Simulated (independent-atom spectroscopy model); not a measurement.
# X-ray reflectivity of WO₃ / SrTiO₃

Model calculation of the specular X-ray reflectivity by Parratt recursion with Névot-Croce roughness and Henke factors; no beam divergence or background; θ is the grazing angle of incidence, not 2θ. Photon energy 17479.3 eV; layers from the top.

```tsv
layer	density (g/cm³)	thickness (nm)	roughness of its top (nm)
WO₃	6.27	3.75	0.31
SrTiO₃	5.12	substrate	0.7
```

| θ (°) | log₁₀ R |
| --- | --- |
| 0.1 | -0.05 |
| 0.15 | -0.52 |
| 0.2 | -1.36 |
| 0.25 | -1.82 |
| 0.3 | -2.18 |
| 0.35 | -2.50 |
| 0.4 | -2.81 |
| 0.45 | -3.09 |
| 0.5 | -3.35 |
| 0.55 | -3.57 |
| 0.6 | -3.74 |
| 0.65 | -3.88 |
| 0.7 | -4.01 |
| 0.75 | -4.14 |
| 0.8 | -4.28 |
| 0.85 | -4.42 |
| 0.9 | -4.56 |
| 0.95 | -4.71 |
| 1 | -4.85 |
| 1.05 | -4.98 |
| 1.1 | -5.11 |
| 1.15 | -5.23 |
| 1.2 | -5.34 |
| 1.25 | -5.46 |
| 1.3 | -5.58 |
| 1.35 | -5.69 |
| 1.4 | -5.81 |
| 1.45 | -5.93 |
| 1.5 | -6.05 |
| 1.55 | -6.17 |
| 1.6 | -6.29 |
| 1.65 | -6.41 |
| 1.7 | -6.53 |
| 1.75 | -6.65 |
| 1.8 | -6.77 |
| 1.85 | -6.89 |
| 1.9 | -7.01 |
| 1.95 | -7.13 |
| 2 | -7.25 |
| 2.05 | -7.38 |

The reflectivity stays below one half from 0.15° on. Away from its ends the grid shows no minima deeper than 0.02 in log₁₀ R, and log₁₀ R is -7.4 at 2.05°.
